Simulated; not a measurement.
CeO2:
```
CeO2
1.0
    0.00000     2.67933     2.67933
    2.67933     0.00000     2.67933
    2.67933     2.67933     0.00000
Ce O
1 2
Direct
  0.00000   0.00000   0.00000
  0.25000   0.25000   0.25000
  0.75000   0.75000   0.75000
```

Relaxed with DFT-LDA with PAW potentials. Indices refer to the conventional cell of Fm-3m, a = 5.359 Å, b = 5.359 Å, c = 5.359 Å, α = 90.00°, β = 90.00°, γ = 90.00°.

**Question.** Simulate the powder diffraction pattern (Fe Kα, λ = 1.93735 Å; lines above 1 %) up to 2θ = 90°.

**Answer.** Simulated powder pattern, Fe Kα, λ = 1.93735 Å (kinematic, ideal powder, no thermal factors, no anomalous dispersion; the 30 strongest lines at most, above 1 %, up to 2θ = 90°):

| 2θ (°) | d (Å) | I/Imax (%) | hkl |
|---|---|---|---|
| 36.49 | 3.094 | 100 | (111) |
| 42.39 | 2.679 | 28 | (200) |
| 61.50 | 1.895 | 51 | (220) |
| 73.67 | 1.616 | 42 | (311) |
| 77.54 | 1.547 | 7.9 | (222) |

The LDA relaxation kept the symmetry of its start; phonons on a q-mesh show no instability. The run is not spin-polarised. The 4f shell is in the valence. No Hubbard U is applied. Spin–orbit coupling is left out wherever it is not named.

Potentials: the later of the program's two PAW sets.
